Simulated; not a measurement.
Sn (beta-Sn type, space group I4_1/amd)

```yaml
crystal:
  lattice:
    - [-2.91651, 2.91651, 1.57919]
    - [2.91651, -2.91651, 1.57919]
    - [2.91651, 2.91651, -1.57919]
  atoms:
    - { symbol: Sn, position: [0.75000, 0.25000, 0.50000] }
    - { symbol: Sn, position: [0.00000, 0.00000, 0.00000] }
```

In this cell atom 2 (Sn, nearest neighbour Sn at 3.022 Å; its periodic images, 3.16 Å or more away, move with it) is moved by s along Cartesian z, unit vector (0.000, 0.000, 1.000); all other atoms and the cell stay fixed.

All values below come from PBEsol (plane waves to 420 eV, PAW, scalar-relativistic). k mesh 13×13×13 (Γ-centred), Fermi-Dirac smearing 0.05 eV. The energy includes the smearing's −TS. With partly filled bands, energies and forces of such displacements shift with the k mesh and the smearing. Sn was relaxed with its symmetry unable to fall. The zero of ΔE is the undisplaced structure. The last digit holds for this mesh only.

```csv
s (Å),ΔE (meV/cell)
-0.910,withheld
-0.728,52.36
-0.546,42.31
-0.364,23.78
-0.182,6.49
0.000,0.00
0.182,6.49
0.364,23.78
0.546,42.31
0.728,52.36
0.910,withheld
```

Task: Fit an even polynomial form (powers 2, 4, 6) to the given rows and predict ΔE at s = -0.910.

Result: Least squares on the 9 given rows: ΔE = (211.3)·s² + (-258.1)·s⁴ + (86.42)·s⁶, in meV/cell with s in Å; root-mean-square residual 0.122 meV/cell. At -0.910 the fit gives 47.06 meV/cell; the calculation gives 50.34 meV/cell, so the extrapolation is off by -3.28 (-6.5 %). The quadratic term alone would give 174.98 meV/cell.

(For displaced atoms, the force is minus the slope of the energy, and its curvature is a force constant, which sets phonon frequencies.)
